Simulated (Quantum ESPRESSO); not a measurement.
Field gradients of MgZnS$_{2}$ from a PBE PAW density (pw.x of a modified build of Quantum ESPRESSO, JTH datasets) with the all-electron reconstruction of Petrilli and co-workers. The input of pw.x:

```
&CONTROL
  calculation = 'scf'
  prefix = 'x'
  pseudo_dir = './pseudo'
  outdir = './out'
  tprnfor = .true.
/
&SYSTEM
  ibrav = 0
  nat = 4
  ntyp = 3
  ecutwfc = 40
  ecutrho = 160
  occupations = 'fixed'
  nbnd = 21
/
&ELECTRONS
  conv_thr = 1e-11
/
ATOMIC_SPECIES
Mg 24.305 Mg.GGA_PBE-JTH.UPF
Zn 65.380 Zn.GGA_PBE-JTH.UPF
S 32.060 S.GGA_PBE-JTH.UPF
CELL_PARAMETERS angstrom
    3.860722800000     0.000000000000     0.000000000000
    0.000000000000     3.860722800000     0.000000000000
    0.000000000000     0.000000000000     5.644741200000
ATOMIC_POSITIONS crystal
Mg     0.500000000000     0.500000000000     0.500000000000
Zn     0.000000000000     0.000000000000     0.000000000000
S      0.000000000000     0.500000000000     0.237361812400
S      0.500000000000     0.000000000000     0.762638187600
K_POINTS automatic
6 6 4 0 0 0
```
The cell was made here from a computed Materials Project entry: strained by +2 % along the unique axis and by -1 % across it, atoms relaxed (PBE without dispersion, pw.x of Quantum ESPRESSO, symmetry kept). The parent is MgZnS2 in P-4m2; whether this form has been observed was not checked. Stability against distortions was not tested.

Vzz is the sum of three terms, each taken along its main axis: the smooth valence density, the ions (nucleus and frozen core) with the augmentation charges of all other spheres, and the all-electron minus smooth density in the atom's own sphere. The split hangs on the datasets.  Cores are frozen. Against all-electron runs on small test molecules, this scheme's |Vzz| missed by +4 % on Zn, −3 % on S. Mg had no test against all-electron runs.

```tsv
site	smooth valence density	ions and other spheres	own sphere	Vzz (a.u.)
Mg (atom 1)	-0.045	0.040	?	?
Zn (atom 2)	0.025	-0.024	?	?
S (atoms 3, 4)	-0.005	-0.033	?	?
```

Q: Fill in the missing entries.

A: 
- Mg (atom 1), own sphere: -0.054
- Mg (atom 1), Vzz (a.u.): -0.059
- Zn (atom 2), own sphere: 0.030
- Zn (atom 2), Vzz (a.u.): 0.030
- S (atoms 3, 4), own sphere: -0.446
- S (atoms 3, 4), Vzz (a.u.): -0.484
